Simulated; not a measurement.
Formation energy of AcI (space group P6_3/mmc, from a cell of LaI)

Computed with an electronic-structure code (plane waves, PAW, 600 eV cutoff): PBE, scalar-relativistic, no spin polarisation, 10×10×4 k-mesh, Gaussian smearing of 0.05 eV. The datasets are the program's generated set soft_2.

The structure was built from a prototype; whether the compound forms in it isn't claimed.

Symmetry: P6_3/mmc, No. 194, hexagonal system. Conventional cell: a = 4.064 Å, b = 4.064 Å, c = 10.526 Å, α = 90.00°, β = 90.00°, γ = 120.00°. Ac (site symmetry -3m) is surrounded by 6 I at 3.53 Å. I (site symmetry -6m2) is surrounded by 6 Ac at 3.53 Å. (Shells end 15 % past the nearest neighbour.)

The elements were computed in their standard states with the same datasets, cutoff and functional (metals past bismuth relaxed, though not below 94.5 % of their measured volumes, the rest of the way estimated from pressure and bulk modulus). Total energies depend on the potentials used, so only differences within one code and one set of settings carry meaning.

Energy of the relaxed cell (4 atoms, smearing extrapolated to zero): -47099.034 eV. Elements, in eV/atom: Ac -16034.583, I -7512.909.

What is the formation energy?

[-47099.034 − (2 × -16034.583 + 2 × -7512.909)] / 4 = -1.01 eV/atom, or -98 kJ per mole of atoms.

The value is for 0 K, without zero-point energy. Uncorrected semilocal values for oxides, chalcogenides and halides often miss by tenths of an eV an atom. A negative value shows stability against the elements alone, not against other compounds or structures.

A formal count (Ac³⁺, I⁻) leaves 2 electrons a formula unit beyond the anions' closed shells. They go into the bands above the anion p states, which fits the metal found.

No spin–orbit coupling, a notable omission for heavy elements.

Wall times with 4 atoms in the input, where recorded: PBE fixed-volume relaxation (7 runs), 22 to 34 s each; PBE single point, 47 s. They ran on 2 threads (processor not recorded). The times give a sense of scale, and aren't a controlled comparison. The program was a development build.
